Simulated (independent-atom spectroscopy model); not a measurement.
Simulated ion backscattering from a thin film (Rutherford cross sections with L'Ecuyer screening, mean atomic weights, no energy loss or resonances); ideal resolution, and atoms about as light as the ion give no peak. Conditions: 2 MeV ⁴He ions, scattering angle 170°.

Q: Every element of the compound shows at least one peak. Which elements are present, and in what ratio?

```tsv
energy (keV)	relative intensity
1105	21.5
1672	100.0
```

In this model the signal per atom, relative to the largest, is 0.107 for the peak at 1105, 1.00 for the peak at 1672.

A: YAl₂. Assignments: 1105 Al, 1672 Y. Intensity over signal per atom gives Al 21.5/0.107 ≈ 200, Y 100.0/1.00 ≈ 100, in the ratio 2 : 1.
